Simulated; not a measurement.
The cell below derives from a database structure.

Input and command of a plane-wave DFT calculation:

```yaml
crystal:
  lattice:
    - [7.2064405331, 0.0, 0.0]
    - [0.0, 7.2064405331, 0.0]
    - [0.0, 0.0, 3.3241122756]
  atoms:
    - { symbol: Sc, position: [0.1700857779, 0.6700857779, 0.5] }
    - { symbol: Sc, position: [0.3299142221, 0.1700857779, 0.5] }
    - { symbol: Sc, position: [0.6700857779, 0.8299142221, 0.5] }
    - { symbol: Sc, position: [0.8299142221, 0.3299142221, 0.5] }
    - { symbol: In, position: [0.0, 0.0, 0.0] }
    - { symbol: In, position: [0.5, 0.5, 0.0] }
    - { symbol: Ni, position: [0.3768845727, 0.8768845727, 0.0] }
    - { symbol: Ni, position: [0.1231154273, 0.3768845727, 0.0] }
    - { symbol: Ni, position: [0.8768845727, 0.6231154273, 0.0] }
    - { symbol: Ni, position: [0.6231154273, 0.1231154273, 0.0] }
basis:
  ecutwfc: 420
kpoints:
  mp_grid: { grid: [6, 6, 12] }
hamiltonian:
  xc: pbe
scf:
  occupations: { method: fermi_dirac, width: 0.15 }
output:
  forces: true
  stress: true
  eigenvalues: true
relax:
  adjacent_minimum: "off"
  f_tol: 0.001
  max_steps: 60
  cell: { stress_tol: 0.01 }
```

```bash
dft run input.yaml --threads 4 --pin off --max-ram 8192MiB --backend cpu --events-out ev --progress --plain --runs-dir out
```

Processor: AMD EPYC 7R43 64-Core Processor (Zen 3), 4 threads, on a host shared with other jobs.

Estimate time, memory and problem size.

About 100 s, peak memory 1.3 GiB. It solves 88 bands at 70 k points (after reduction by symmetry) with about 3399 plane waves (on the last cell), in 41 SCF iterations over 6 ionic steps.
